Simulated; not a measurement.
Here is the system:

SrO:
```xyz
4
Lattice="4.2701 0.0000 0.0000 -2.1350 3.6980 0.0000 0.0000 0.0000 5.1444" Properties=species:S:1:pos:R:3 pbc="T T T"
Sr     0.0000     2.4653     3.8583
Sr     2.1350     1.2327     1.2861
O      0.0000     2.4653     1.2861
O      2.1350     1.2327     3.8583
```

This is the r²SCAN-relaxed structure.

All from r²SCAN in a plane-wave PAW code, unless another level is named. Give the electronic dielectric constant ε∞ (DFPT).

3.15 (xx = yy), 3.17 (zz).

Predict the static dielectric constant ε0 (ions relaxed, cell fixed).

7.06 (xx = yy), 13.9 (zz).

Space group P6_3/mmc. The first step of the workflow began from a Materials Project structure, measured or hypothetical; the Crystallography Open Database copy checked does not list it. It is not the phase usual at ambient conditions (space group No. 225). Symmetry was held in the r²SCAN relaxation; phonons on a q-mesh show no instability. Scalar-relativistic: spin–orbit coupling is off unless named, which matters more the heavier the elements.

Potentials: the later of the program's two PAW sets.
